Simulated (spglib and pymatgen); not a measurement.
An unreduced description of a crystal follows.

```cif
data_B6Ca
_chemical_formula_sum 'B6 Ca1'
_space_group_name_H-M_alt 'P 1'
_space_group_IT_number 1
_cell_length_a 7.16799
_cell_length_b 5.85264
_cell_length_c 5.85264
_cell_angle_alpha 120.000
_cell_angle_beta 90.000
_cell_angle_gamma 35.264
loop_
_space_group_symop_operation_xyz
  'x, y, z'
loop_
_atom_site_label
_atom_site_type_symbol
_atom_site_fract_x
_atom_site_fract_y
_atom_site_fract_z
_atom_site_occupancy
B1 B 0.50073 0.07235 0.45157 1
B2 B 0.50073 0.07235 0.15325 1
B3 B 0.09737 0.17739 0.85493 1
B4 B 0.09737 0.47571 0.85493 1
B5 B 0.50073 0.37067 0.45157 1
B6 B 0.09737 0.47571 0.15325 1
Ca1 Ca 0.29905 0.77403 0.15325 1
```

Task: Find the space group, the conventional cell and the occupied Wyckoff positions.

Result: Cubic, point group m-3m, Pearson symbol cP7; the primitive cell holds 7 atoms. Sites, in one of the equivalent choices of origin:

Space group Pm-3m (No. 221); a = b = c = 4.1384 Å, α = β = γ = 90.00°

```
atom  site  symmetry       x       y       z
----  ----  --------  ------  ------  ------
Ca      1a      m-3m  0.0000  0.0000  0.0000
B       6f      4m.m  0.2017  0.5000  0.5000
```

Coordinates from mp-865 of the Materials Project (computed, not measured). Analysis: spglib and pymatgen, 0.01 Å.
